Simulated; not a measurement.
### Question
FeS in space group P4/nmm (No. 129; Fe on 2a, S on 2c) is relaxed with PBE in a plane-wave PAW code. What lattice parameters of the conventional cell result?

### Answer
a = 3.592 Å, c = 5.939 Å.

### Question
Give the free coordinates with the occupied sites.

### Answer
In one choice of origin and axes:

| atom | site | symmetry | x | y | z |
|---|---|---|---|---|---|
| Fe | 2a | -4m2 | 0.0000 | 0.0000 | 0.0000 |
| S | 2c | 4mm | 0.5000 | 0.0000 | 0.2043 |

### Question
Is it a metal or does it have a gap at this level?

### Answer
No gap at this level.

The workflow started from a Materials Project entry (that database holds measured and hypothetical structures alike); the Crystallography Open Database files this formula in space group No. 129, but the cells were not matched. Whether it is the stable phase at ambient conditions was not checked. Symmetry was held in the PBE relaxation; its stability against distortions is not shown here. The run is not spin-polarised. A crystal of weakly bound layers computed without a dispersion correction: the cell and the soft elastic constants depend strongly on that.

Potentials: the later of the program's two PAW sets.
